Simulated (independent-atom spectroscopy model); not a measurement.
# ThNi₂P₂: X-ray fluorescence

Material: ThNi₂P₂, density 8.633 g/cm³ (from a DFT-relaxed cell). Calculated with the Sherman equation for a thick sample under monochromatic light: primary fluorescence only, ideal detector. Only a fixed set of main lines is modelled (Kα, Kβ; from Sc Lℓ, Lη, Lα, Lβ1-4,6,15, Lγ1-3; from Gd Mα and Mβ, which are rough), and Siegbahn partners within 80 eV are merged at their weighted mean. Lines under 1 keV or 0.3 % are left out.

Conditions: 17.479 keV photons, incidence 60°, take-off 40° from the surface.

| energy (keV) | assignment | relative intensity | depth (μm) |
| --- | --- | --- | --- |
| 2.996 | Th Mα1,2 | 2.8 | 0.90 |
| 3.147 | Th Mβ | 1.3 | 1.0 |
| 7.472 | Ni Kα1,2 | 21.7 | 2.7 |
| 8.265 | Ni Kβ1,3 | 3.6 | 3.3 |
| 11.118 | Th Lℓ | 5.1 | 4.3 |
| 12.809 | Th Lα2 | 11.2 | 5.5 |
| 12.968 | Th Lα1 | 100.0 | 5.6 |
| 14.970 | Th Lβ6 | 2.1 | 6.9 |
| 15.619 | Th Lβ2,15 | 30.0 | 7.3 |

The depth is the 1/e sampling depth of each line in this geometry.

No peak is listed for P: its lines are not excited, lie outside the range or fall under the cut.
